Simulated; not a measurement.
Relaxed candidate structures of Al2Cu:

A. P6₂ (No. 171), hP9; a = b = 4.6830 Å, c = 7.7713 Å, α = β = 90.00°, γ = 120.00°; Al 3b (0.500, 0.500, 0.250); Al 3a (0.000, 0.000, 0.119); Cu 3b (0.500, 0.500, 0.701)

B. I4/mcm (No. 140), tI12, AFLOW prototype A2B_tI12_140_h_a (C16, as in Al2Cu); a = b = 6.0020 Å, c = 4.8147 Å, α = β = γ = 90.00°; Al 8h (0.159, 0.341, 0.000); Cu 4a (0.000, 0.000, 0.250)

C. P6₂22 (No. 180), hP9; a = b = 6.363 Å, c = 6.536 Å, α = β = 90.00°, γ = 120.00°; Cu 3d (0.500, 0.000, 0.500); Al 6i (0.123, 0.246, 0.000)

Rank these by energy per atom (lowest first), as PBEsol (plane waves to 420 eV, PAW, scalar-relativistic) gives it.

B (reference), A (+0.38 eV/atom), C (+0.84 eV/atom)

The lowest structure calculated, Fm-3m, cF12, AFLOW prototype AB2_cF12_225_a_c (C1, as in CaF2), is not among these; it lies 0.01 eV/atom below the lowest of them. Each run could gain symmetry but not lose that of its start, so entries can be saddle points. B is the structure of the known θ phase of Al2Cu; A and C are hypothetical cells. Static energies at zero pressure. Each cell has its own k-point mesh; energy differences are given only to the digits this allows. No spin polarisation in the result.
